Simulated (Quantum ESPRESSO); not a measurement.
**Electric field gradients in LiNbO3**

```yaml
crystal:
  lattice:
    - [2.64243, 1.52560, 4.84596]
    - [-2.64243, 1.52561, 4.84596]
    - [0.00000, -3.05121, 4.84596]
  atoms:
    - { symbol: Li, position: [0.63781, 0.63781, 0.63781] }
    - { symbol: Li, position: [0.36219, 0.36219, 0.36219] }
    - { symbol: Nb, position: [0.85560, 0.85560, 0.85560] }
    - { symbol: Nb, position: [0.14440, 0.14440, 0.14440] }
    - { symbol: O, position: [0.04584, 0.43784, 0.78391] }
    - { symbol: O, position: [0.95416, 0.56216, 0.21609] }
    - { symbol: O, position: [0.78391, 0.04584, 0.43784] }
    - { symbol: O, position: [0.21609, 0.95416, 0.56216] }
    - { symbol: O, position: [0.43784, 0.78391, 0.04584] }
    - { symbol: O, position: [0.56216, 0.21609, 0.95416] }
```
The cell comes from the Materials Project (a computed structure). It is LiNbO3 in R-3; whether this form has been observed was not checked. Stability against distortions was not tested. Forces on the atoms reach 0.46 eV/Å at this level. The run has no spin polarisation.

Computed: field gradients by PBE PAW (JTH datasets; density from pw.x of a modified build of Quantum ESPRESSO, gradients reconstructed from it by a script), 22.5 Ha, k-mesh 5×5×5 through Γ.

```csv
site,site symmetry,Vzz (10²¹ V/m²),η_Q,∣C_Q∣ (MHz)
"Li (atoms 1, 2)",3,under 0.2,–,under 0.19 (⁷Li)
"Nb (atoms 3, 4)",3,7.67,0.00,59.3 (⁹³Nb)
"O (atoms 5, 6, 7, 8, 9, 10)",1,1.84,0.76,1.14 (¹⁷O)
```

Quadrupole moments taken as inputs (sizes, barn, from the tables of PySCF and pymatgen): ⁷Li 0.0401, ⁹³Nb 0.32, ¹⁷O 0.0256.

Principal values are ordered |Vxx| ≤ |Vyy| ≤ |Vzz|, η = (Vxx − Vyy)/Vzz, and C_Q = eQVzz/h is given by its size. Cores are frozen. Against all-electron runs on small test molecules, this scheme's |Vzz| missed by −2 to +6 % on O. Nb had no test against all-electron runs. Static lattice: thermal averaging is not included.
